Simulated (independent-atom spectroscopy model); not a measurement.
Simulated ion backscattering from a thin film (Rutherford cross sections with L'Ecuyer screening, mean atomic weights, no energy loss or resonances); ideal resolution, and atoms about as light as the ion give no peak. Conditions: 2 MeV ⁴He ions, scattering angle 170°.

Question: Every element of the compound shows at least one peak. Which elements are present, and in what ratio?

```
energy (keV)  relative intensity
         147                0.28
         856                31.1
        1463                36.5
        1668               100.0
```

In this model the signal per atom, relative to the largest, is 0.00283 for the peak at 147, 0.0518 for the peak at 856, 0.365 for the peak at 1463, 1.00 for the peak at 1668.

Answer: SrLiVF₆. Assignments: 147 Li, 856 F, 1463 V, 1668 Sr. Intensity over signal per atom gives Li 0.28/0.00283 ≈ 100, F 31.1/0.0518 ≈ 600, V 36.5/0.365 ≈ 100, Sr 100.0/1.00 ≈ 100, in the ratio 1 : 6 : 1 : 1.
